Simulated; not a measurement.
Is this Ge₈MoW₃ stable against decomposition?

Method: DFT PBE, scalar-relativistic, plane waves, PAW. All cells share a 420 eV cutoff and Γ-centred k meshes spaced at most about 0.3 Å⁻¹ (about 0.25 or finer for metals, 2π included). No spin polarisation.

Formation energies are uncorrected and refer to the elements' standard structures at the same level.

These are static total energies at zero pressure. Spin–orbit coupling, which can matter for W, is left out.

The competitors are the elements and 6 reference phases of this chemical system (from databases or known types: Ge2Mo, Ge2W, Ge3Mo5, Ge3W5, GeMo3, MoW), relaxed at the same level; other known phases may be missing.

The candidate was reached from: Mo/W ordered on a cell of Ge2W.

```
Ge Mo W
1.0
     4.72641    0.00000    0.00000
     0.00000    4.72641    0.00000
     0.00000    0.00000    8.28589
Ge Mo W
8 1 3
Direct
  0.00000 0.50000 0.33809
  0.00000 0.00000 0.83761
  0.50000 0.50000 0.83717
  0.50000 0.00000 0.33809
  0.00000 0.50000 0.66191
  0.00000 0.00000 0.16239
  0.50000 0.50000 0.16283
  0.50000 0.00000 0.66191
  0.50000 0.50000 0.50000
  0.00000 0.50000 0.00000
  0.00000 0.00000 0.50000
  0.50000 0.00000 0.00000
```

The lowest competing mixture at this composition:

| phase | space group | source | share of atoms | ΔE_f (eV/atom) |
| --- | --- | --- | --- | --- |
| Ge | - | element | 0.5000 | -0.0032 |
| W | - | element | 0.2500 | 0.000 |
| Ge2Mo | Pnma (No. 62) | COD | 0.2500 | -0.162 |

The lowest database cell of Ge (-0.0032) lies slightly below the reference, hence the non-zero entry.

Question: What are the hull's energy here, the candidate's formation energy and its margin?

Answer: The hull lies at -0.042 eV/atom, the weighted sum of the last column. The candidate has 0.019 eV/atom, which is 61 meV/atom above it. The candidate matches no cell in the subsets of the Crystallography Open Database and the Materials Project at hand. It is metastable at best. Checks: no imaginary mode on a 2×2×1 q mesh.
